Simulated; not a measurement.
Settings compared: BiRh2

input.yaml:

```yaml
crystal:
  lattice:
    - [0.0, 3.061524, 3.061524]
    - [3.061524, 0.0, 3.061524]
    - [3.061524, 3.061524, 0.0]
  atoms:
    - { symbol: Bi, position: [0.0, 0.0, 0.0] }
    - { symbol: Rh, position: [0.25, 0.25, 0.25] }
    - { symbol: Rh, position: [0.75, 0.75, 0.75] }
  symmetry: { tolerance: 0.0003 }
kpoints:
  mp_grid: { grid: [5, 5, 5], shift: [0, 0, 0] }
magnetization:
  spin_polarized: false
scf:
  occupations: { method: fermi_dirac, width: 0.0269 }
hamiltonian:
  pseudopotentials: { kind: paw }
  xc: r2scan
basis:
  ecutwfc: 500
output:
  forces: true
  stress: true
  eigenvalues: true
```

The command:

```bash
dft run input.yaml --threads 1 --pin off --max-ram 2560MiB --backend cpu --events-out ev --progress --plain --runs-dir out
```

Origin of the cell: a known structure type with other elements, at an estimated volume, so it need not be a known compound.

Output of this run (shortened):

```
Pseudopotentials: kind: paw
Pseudopotential: Bi, paw, valence charge 15, recommended cutoff 500 eV (meta_gga), Bi.paw
Pseudopotential: Rh, paw, valence charge 17, recommended cutoff 500 eV (meta_gga), Rh.paw
Functional definition: r2SCAN
  exchange = r2scan_x(k0 = k0, k1 = k1, a1 = a1)
  correlation = r2scan_c
Crystal: 3 atoms, lattice volume = 57.391 Å³
Basis set: ecut = 500 eV, 1459 PW (Γ), exchange–correlation on 128×128×128 points (64 copies of the dense FFT grid, shifted against one another)
Bands: 30, of which v1, the nominal top of the filled ones, is band 25 counted from 1 (24 counted from 0)
Symmetry: 48 space group operations
Space group: Fm-3m (ITA 225), of the structure as read, at distance tolerance 1.2e-3 Å
[… 7 lines left out …]
Initial density: superposition of atomic densities (neutral atoms: chi_scale 0, normalization atom), corrected by the library's trained network
Functional: x = r2scan, c = r2scan; τ floored in thin density (d = 2e-4 eV/Å³)
SCF iter   1: F=—  HF=-25241.293047 eV  Δρ=7.83e-3  dr2=1.32e-2  dr2_τ=1.98e-2
SCF iter   2: F=—  HF=-25241.317750 eV  Δρ=2.43e-3  dr2=3.67e-3  dr2_τ=1.41e-4  defer=12
SCF iter   3: F=—  HF=-25241.317064 eV  Δρ=7.59e-4  dr2=1.66e-4  dr2_τ=6.77e-5  defer=12
SCF iter   4: F=—  HF=-25241.317225 eV  Δρ=1.96e-4  dr2=3.13e-5  dr2_τ=1.26e-6  defer=12
SCF iter   5: F=—  HF=-25241.317233 eV  Δρ=7.59e-5  dr2=2.30e-6  dr2_τ=2.52e-7  defer=12
SCF iter   6: F=-25241.317233 eV  HF=-25241.317233 eV  Δρ=1.09e-5  dr2=4.19e-8  dr2_τ=2.72e-9
SCF 1 converged in 6 iterations: F = -25241.317233 eV  dr2 = 4.19e-8
SCF converged after 6 iterations
Free energy (F): -25241.317233 eV
Harris-Foulkes:  -25241.317233 eV  (|F-HF|=2.30e-9)
Internal energy: -25241.310257 eV  (E = F + TS)
E sigma→0 (E₀):  -25241.313745 eV
Entropy (-TS):   -0.006975 eV (-2.325 meV/atom)
Fermi energy:    16.478859 eV
--- Per-component energies (eV) ---
  E_band       = -395.425706
  E_kinetic    = 1458.041987
  E_local      = -5395.454842  (includes V_loc(G=0)·N_el)
  E_nonlocal   = 1283.198933
  E_hartree    = 1923.262357
  E_xc         = -572.618244
  E_vxc        = -782.310336  (∫ρ·V_xc dr)
  E_paw        = -17906.341973  (= ΣΔE_a)
  E_vpaw       = -858.608641  (= ΣTr[D̂ρ^β])
  E_aug_tail   = 0.001081  (compensation charges beyond the density's cutoff)
  E_vtau       = 53.168682  (kinetic-family band-sum trace: ∫τ·v_τ [+ j·A + Jᵃ·Aᵃ] dr)
  E_ewald      = -6031.535185
  E_core_change = 0.135628  (= ΣΔE_core)
  E_smearing   = -0.006975  (= −TS)
  Σ components = -25241.317233   (vs F -25241.317233, Δ=0.00e0)
--- Forces (eV/Å), atoms counted from 1 ---
  atom   1  Bi    -0.000000     0.000000     0.000000
  atom   2  Rh    -0.000000     0.000000     0.000000
  atom   3  Rh     0.000000    -0.000000     0.000000
  max |Σ_I F_I| component: 6.94e-18 eV/Å
--- Stress (GPa, compression-positive) ---
        2.765856      -0.000000       0.000000
        0.000000       2.765856      -0.000000
        0.000000       0.000000       2.765856
  P = ⅓ Tr σ = 2.7659 GPa (27.659 kbar)
```

The same input was run again with these changes:

1. `scf.occupations.method` fermi_dirac → methfessel_paxton; `scf.occupations.width` 0.0269 → 0.01
2. `scf.initial_density.chi_scale` default → 0.1; `accuracy` default → high; `scf.convergence.dr2_threshold` default → 1.0e-11
3. `scf.mixing.preconditioner` default → none
4. `magnetization` { spin_polarized: false } → { spin_polarized: true, spin_orbit: true }; `hamiltonian.pseudopotentials` { kind: paw } → { kind: nc }; `scf.max_iter` default → 50; typed moments: none

```json
{"run": "base", "end": "converged", "SCF iterations": "6", "P (GPa)": "2.77", "max force component (eV/Å)": "0.000", "moment (μB)": "–", "ΔE(σ→0) (meV/atom)": "0"}
{"run": "1", "end": "converged", "SCF iterations": "10", "P (GPa)": "2.77", "max force component (eV/Å)": "0.000", "moment (μB)": "–", "ΔE(σ→0) (meV/atom)": "0.97"}
{"run": "2", "end": "converged", "SCF iterations": "10", "P (GPa)": "2.77", "max force component (eV/Å)": "0.000", "moment (μB)": "–", "ΔE(σ→0) (meV/atom)": "0.00"}
{"run": "3", "end": "converged", "SCF iterations": "7", "P (GPa)": "2.77", "max force component (eV/Å)": "0.000", "moment (μB)": "–", "ΔE(σ→0) (meV/atom)": "0.00"}
{"run": "4", "end": "input refused", "SCF iterations": "0", "P (GPa)": "–", "max force component (eV/Å)": "–", "moment (μB)": "–", "ΔE(σ→0) (meV/atom)": "–"}
```

Energies are compared only where functional, datasets, charge and starting cell are the same.

Caveats of the base run: no moments, though an odd count or open d shells may carry them; no spin-orbit coupling, though heavy elements are present; the k mesh is coarse if the cell is a metal.

The base run took 1.7 s on 1 thread of Intel(R) Xeon(R) 6975P-C (Granite Rapids), on a shared host, peak memory 0.51 GiB, from the program's own first density.
